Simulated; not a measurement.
Monolayer NiO2 (flat square MX2-type, P4/mmm in the vacuum cell, 6 atoms) under equal strain ε along x and y, atoms relaxed, the unnamed program at the r²SCAN+D4 level (PAW), in a low-moment state that is not the ground state. Strained cells keep size and symmetry, so buckling is not allowed; words on stability below refer to the unstrained layer.

```tsv
ε (%)	tension xx (N/m)
-4	?
-2	-4.62
0	0.00
2	3.48
4	6.21
```

Problem. Fit the shown tensions and predict the withheld one.

Solution. A parabola gives σ = -0.06 + 203.5ε + (-1181)ε² N/m, whose slope estimates C11 + C12. At ε = -0.04 that is -10.09 N/m. The run itself gave -10.76 N/m.

The layer was typed in or built on a layer type; whether it exists free-standing was not checked. It is flat by the symmetry kept. The cell was relaxed with r²SCAN+D4 under the symmetry of its start, as lowered by the spin order; its stability against distortions is not shown here. Magnetic state: started antiferromagnetic, with small Ni moments (0.37 μB at ε = 0, 0.61 μB at 4 %) that the compressed cells did not keep. A ferromagnetic run at nearly the same unstrained cell ended lower, at -13955.9 against -13954.9 eV per cell, so the tensions describe a higher state. No Hubbard U is applied.

Potentials: the later of the program's two PAW sets.
